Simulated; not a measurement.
BeSnN2 in space group R-3m (No. 166; Sn on 3b, Be on 3a, N on 6c) under volume change, plane-wave PAW PBEsol, shape and atoms relaxed at each volume.

```csv
V (Å³/atom),E − E(relaxed) (meV/atom),P (GPa),gap on the k-mesh (eV)
11.213,[?],[?],[?]
11.583,[?],[?],[?]
11.953,5.6,4.95,1.52
12.322,0.0,0.00,1.33
12.692,5.0,-4.21,1.14
13.062,18.9,-7.79,0.95
13.431,40.5,-10.82,0.78
```

What belongs in the gaps?


- 11.213, E − E(relaxed) (meV/atom): 55.9
- 11.213, P (GPa): 17.56
- 11.213, gap on the k-mesh (eV): 1.94
- 11.583, E − E(relaxed) (meV/atom): 23.5
- 11.583, P (GPa): 10.75
- 11.583, gap on the k-mesh (eV): 1.73

What does a third-order Birch–Murnaghan fit give for V₀, B₀ and B′?

V₀ = 12.32 Å³/atom, B₀ = 152 GPa, B′ = 4.4.

How does the gap respond to pressure near equilibrium?

dE_g/d ln V ≈ -6.4 eV, so dE_g/dP = −(dE_g/d ln V)/B₀ ≈ 42 meV/GPa (for the gap sampled on this mesh).

The start of the workflow was typed in or built on a structure type; neither database checked (COD, Materials Project) lists it. Its standing as an ambient phase is unchecked. The cell was relaxed with PBEsol under the symmetry of its start; of distortions, only those at the zone centre were tested. Spin–orbit coupling is left out wherever it is not named.

Potentials: the earlier of the program's two PAW sets. The files were generated under PBE; for other functionals the program regenerates the frozen cores, and for LDA and PBEsol the local potential too.
